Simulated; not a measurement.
Pt:
```
CELL_PARAMETERS angstrom
      0.00000     1.95896     1.95896
      1.95896     0.00000     1.95896
      1.95896     1.95896     0.00000
ATOMIC_POSITIONS crystal
  Pt 0.00000 0.00000 0.00000
```

Relaxed with PBEsol. Special points in fractions of this cell's reciprocal vectors: Γ (0.000, 0.000, 0.000); X (0.500, 0.000, 0.500); U (0.625, 0.250, 0.625); K (0.375, 0.375, 0.750); L (0.500, 0.500, 0.500); W (0.500, 0.250, 0.750).

**Question.** List the band energies nearest the Fermi level at these points for PBEsol (plane waves, PAW).

**Answer.** In eV from the Fermi level; about four levels below and three above (degenerate sets whole), none deeper than 8.9 eV; … stands for higher levels left out; points with the same levels are listed once.

```json
[
 {"k": "Γ", "below": "-3.84 -3.84 -3.84 -1.65 -1.65", "above": "…"},
 {"k": "X", "below": "-7.16 -6.70", "above": "0.02 0.49 0.49"},
 {"k": "U", "below": "-5.54 -2.91 -1.33 -0.18", "above": "5.69 …"},
 {"k": "L", "below": "-7.42 -3.90 -3.90 -0.57", "above": "0.04 0.04 …"},
 {"k": "W", "below": "-5.73 -4.62 -4.62 -2.03", "above": "0.50 7.08 …"}
]
```

Space group Fm-3m (fcc (Cu type)). The PBEsol relaxation kept the symmetry of its start. No spin polarisation was allowed. Spin–orbit coupling is left out wherever it is not named.

Potentials: the earlier of the program's two PAW sets. The files were generated under PBE; for other functionals the program regenerates the frozen cores, and for LDA and PBEsol the local potential too.
